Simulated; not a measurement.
MgO:
Space group P6₃/mmc (No. 194); a = 3.494 Å, b = 3.494 Å, c = 4.194 Å, α = 90.00°, β = 90.00°, γ = 120.00°

| atom | site | symmetry | x | y | z |
|---|---|---|---|---|---|
| Mg | 2c | -6m2 | 0.3333 | 0.6667 | 0.2500 |
| O | 2d | -6m2 | 0.6667 | 0.3333 | 0.2500 |

This is the PBEsol-relaxed structure.

All from plane-wave PAW PBEsol, unless another level is named. Give the electronic dielectric constant ε∞ (DFPT).

3.05 (xx = yy), 3.07 (zz).

Predict the static dielectric constant ε0 (ions relaxed, cell fixed).

6.05 (xx = yy), 9.77 (zz).

And the Born charges (a third of the trace)?

Mg +1.85, O -1.85 e.

Space group P6_3/mmc. The workflow started from a Materials Project entry (that database holds measured and hypothetical structures alike); the Crystallography Open Database copy checked does not list it. It is not the phase usual at ambient conditions (space group No. 225). The PBEsol relaxation kept the symmetry of its start; phonons on a q-mesh show no instability.

Potentials: the later of the program's two PAW sets.
